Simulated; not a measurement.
In plane-wave PAW PBE, La₃In in the Cu3Au type structure (Pm-3m) relaxes to a = 5.078 Å. In has 12 nearest neighbours from 3.59 Å (cuboctahedral). Its formation energy from the elements is -0.30 eV/atom, with no fitted shifts.

Electronic character: metallic (no gap).

The workflow started from a Materials Project entry (that database holds measured and hypothetical structures alike); the Crystallography Open Database files this formula in space group No. 221, but the cells were not matched. Its standing as an ambient phase is unchecked. Symmetry was held in the PBE relaxation; its stability against distortions is not shown here. The references are the lowest solids computed at this level, not always the standard phases. Spin–orbit coupling is left out wherever it is not named.

Potentials: the earlier of the program's two PAW sets.
